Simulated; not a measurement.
SCF questions for Ga₄H₅O₇

We look at Ga₄H₅O₇: a small cell with a point defect and displaced atoms (not relaxed), with 16 atoms per cell.

```xyz
16
Lattice="4.3977 -0.0096 -0.0308 -0.0207 9.7371 -0.1294 -0.0202 -0.0392 2.9075" Properties=species:S:1:pos:R:3 pbc="T T T"
O     3.0669    1.8463    0.6038
O     1.2971    7.7061    2.1006
O     0.8287    2.9288    2.0843
O     3.5414    6.7716    0.6153
H     1.8459    0.8724    0.5710
H     2.6330    8.8133    2.0441
H     3.9947    3.9321    2.0062
H     0.4533    5.7568    0.7011
Ga    0.1982    8.3981    0.6416
Ga    4.1035    1.3942    2.1687
Ga    2.4557    6.1922    2.1583
Ga    1.9333    3.4849    0.6461
O     0.9029    0.5361    0.7421
O     3.5151    9.1742    2.1309
H     3.0164    4.2757    2.1089
O     1.4128    5.3435    0.7004
```

Atoms are numbered from 1 in the order listed.

Theory: DFT, PBE, PAW, plane waves, scalar-relativistic.

```
Plane-wave cutoff : 420 eV
k-point mesh      : 3×2×4 (Γ-centred)
Occupations       : Fermi–Dirac smearing, 0.03 eV
Spin              : off
```

The starting density is a sum of atomic densities corrected by a trained network, so it is already close to self-consistency.

Default run: converged in 10 iterations, with no gap on the k-mesh. The search for lower states is off, and runs that name a mixer don't switch to direct minimisation.

(1) Outcome with linear mixing, β 0.2, Kerker (limit 50 iterations)?

(2) Outcome with Broyden, β 0.3, history 8, no preconditioner (limit 50 iterations)?

(3) Change to fixed occupations (limit 50 iterations). Does it converge, and to what?

(4) What happens with linear mixing, β 0.3, no preconditioner (limit 50 iterations)?

(5) What happens with Gaussian smearing, width 0.15 eV (limit 50 iterations)?

(6) Rank these settings by the iterations they needed, fewest first.
A. linear mixing, β 0.3, no preconditioner
B. Broyden, β 0.3, history 8, no preconditioner
C. Broyden, β 0.3, preconditioner Resta

Answers

(1) Not converged after 50 iterations. The residual is still falling at the end, but too slowly: by 2.5 decades in 50 iterations (from 8.9e-02 to 2.7e-04 eV); the run has run out of iterations.

(2) Converged in 9 iterations: the same free energy.

(3) Input refused. inconsistent input (scf.occupations.method, magnetization): a σ = 0 step fill (method: fixed, or a smearing width below the step floor) cannot realise an odd electron count (99) without a locked total moment — the per-k integer fill puts the same N_el/2 bands in each spin channel; [...]

(4) Converged in 18 iterations: the same free energy.

(5) Converged in 10 iterations: free energy shifted by -0.2 meV/atom, zero-width estimate shifted by +0.1 meV/atom, forces change by up to 0.035 eV/Å.

(6) B (9), C (10), A (18).

Run times: 6 of the runs behind this (inputs of 16 atoms; 1 unconverged or failed) lasted 6.3 to 20 s of wall time each (median 8.3 s), on 2 threads of Arm Neoverse V1. Launch command: `dft run input.yaml --threads 2 --pin off --max-ram 5120MiB --backend cpu --events-out ev --progress --plain --runs-dir out`. The hosts were shared, and the program was a development build.
